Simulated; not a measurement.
With DFT-PBE with PAW potentials, SiRh in the cubic phase (P2_13; Si on 4a, Rh on 4a) relaxes to a = 4.718 Å. Its formation energy from the elements is -790 meV/atom, with no fitted shifts.

Electronic character: metallic (no gap).

The workflow started from a Materials Project entry (that database holds measured and hypothetical structures alike); the Crystallography Open Database copy checked does not list it. COD files the formula under space group No. 14, so this cell is another polymorph or a model. Whether it is the stable phase at ambient conditions was not checked. The PBE relaxation kept the symmetry of its start; its stability against distortions is not shown here. The run is not spin-polarised. The references are the lowest solids computed at this level, not always the standard phases. Scalar-relativistic: spin–orbit coupling is off unless named, which matters more the heavier the elements.

Potentials: the later of the program's two PAW sets.
